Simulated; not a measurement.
Task: SiO$_{2}$ in space group P4_32_12 (No. 96; Si on 4a, O on 8b) is relaxed with the unnamed program at the PBEsol level (PAW). What lattice parameters of the conventional cell result?

Result: a = 5.028 Å, c = 7.011 Å.

Task: Give the free coordinates with the occupied sites.

Result: In one choice of origin and axes:

```tsv
atom	site	symmetry	x	y	z
Si	4a	..2	0.2020	0.2020	0.0000
O	8b	1	0.3981	0.2604	0.1783
```

Task: Is it a metal or does it have a gap at this level?

Result: A gap of 5.57 eV, direct.

The workflow started from a Materials Project entry (that database holds measured and hypothetical structures alike); the Crystallography Open Database files this formula in space group No. 96, but the cells were not matched. It is not the phase usual at ambient conditions (space group No. 92, 152, 154). The PBEsol relaxation kept the symmetry of its start; whether a distortion lowers the energy is not shown.

Potentials: the earlier of the program's two PAW sets. The files were generated under PBE; for other functionals the program regenerates the frozen cores, and for LDA and PBEsol the local potential too.
